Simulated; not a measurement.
Computed with DFT PBE, scalar-relativistic, plane waves, PAW. Settings: cutoff 420 eV, Γ-centred meshes spaced at most about 0.3 Å⁻¹, and about 0.25 Å⁻¹ or finer for metals (2π included), Gaussian smearing. No spin polarisation.

The zero of energy is the elements' standard structures at the same level; no fitted shifts are applied.

All energies are static (0 K, no zero-point motion).

The competitors are the elements and 16 reference phases of this chemical system (from databases or known types, among them Ti3Si, Ti5Si, Ti5Si3, Ti5Si4, TiSi, TiSi2, Zr2Si, Zr3Si), relaxed at the same level; other known phases may be missing.

Question: Propose a crystal containing Zr, Ti and Si that lies within 0.1 eV/atom of the hull of database phases or under it, and is metallic.

Answer: ZrTiSi4, space group F222 (No. 22), at -0.530 eV/atom against the elements, with no gap on its mesh. Zr is surrounded by 4 Si at 2.65 Å, 6 Si at 2.84–2.89 Å and 4 Ti at 3.30 Å; around Ti lie 4 Si at 2.64 Å, 6 Si at 2.82–2.92 Å and 4 Zr at 3.30 Å; Si on its first site is surrounded by 3 Si at 2.59–2.67 Å, 2 Zr at 2.65 Å, 3 Ti at 2.82–2.92 Å, 2 Si at 2.95 Å and 4 Si at 3.28–3.32 Å; Si on its second site has 3 Si at 2.59–2.73 Å, 2 Ti at 2.64 Å, 3 Zr at 2.84–2.89 Å, 2 Si at 2.92 Å and 4 Si at 3.28–3.32 Å.

```yaml
crystal:
  lattice:
    - [0.00000, 4.25670, 4.39539]
    - [2.48546, 0.00000, 4.39539]
    - [2.48546, 4.25670, 0.00000]
  atoms:
    - { symbol: Zr, position: [0.50000, 0.50000, 0.50000] }
    - { symbol: Ti, position: [0.75000, 0.75000, 0.75000] }
    - { symbol: Si, position: [0.09343, 0.40657, 0.09343] }
    - { symbol: Si, position: [0.40657, 0.09343, 0.40657] }
    - { symbol: Si, position: [0.16030, 0.83970, 0.16030] }
    - { symbol: Si, position: [0.83970, 0.16030, 0.83970] }
```

The lowest competing mixture:

```tsv
phase	space group	source	share of atoms	ΔE_f (eV/atom)
TiSi2	Cmcm (No. 63)	Materials Project	0.5000	-0.566
ZrSi2	Cmcm (No. 63)	Materials Project	0.5000	-0.666
```

The candidate lies 86 meV/atom above it. The candidate matches no cell in the subsets of the Crystallography Open Database and the Materials Project at hand. It is metastable at best. Whether it is a true minimum wasn't tested by phonons. The answer needn't be unique; the calculation gave this one.
